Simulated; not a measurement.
### Question
Name crystals whose computed values (DFT-PBE with PAW potentials) fall in these windows: Θ_D (K) 300 to 380; B₀ by P(V) fit (GPa) 150 to 220; G_Hill (GPa) 49 to 64.

### Answer


```json
[
 {"crystal": "ZrMo2, cubic Laves (MgCu2 type)", "Θ_D (K)": "332", "B₀ by P(V) fit (GPa)": "189", "G_Hill (GPa)": "58.2"},
 {"crystal": "TiRh, L1₀ or tetragonal B2", "Θ_D (K)": "341", "B₀ by P(V) fit (GPa)": "189", "G_Hill (GPa)": "52.5"},
 {"crystal": "Cu3Pt, Cu3Au type", "Θ_D (K)": "304", "B₀ by P(V) fit (GPa)": "168", "G_Hill (GPa)": "56.3"}
]
```
Others may fit too.

Standing as an ambient phase not checked: ZrMo2, cubic Laves (MgCu2 type); TiRh, L1₀ or tetragonal B2; Cu3Pt, Cu3Au type. All cells were relaxed under the symmetry of their starts (and spin orders); stability against distortions was not tested throughout. Rows with no word on spin ran without spin polarisation. Spin–orbit coupling is left out wherever it is not named.

Potentials: the later of the program's two PAW sets.
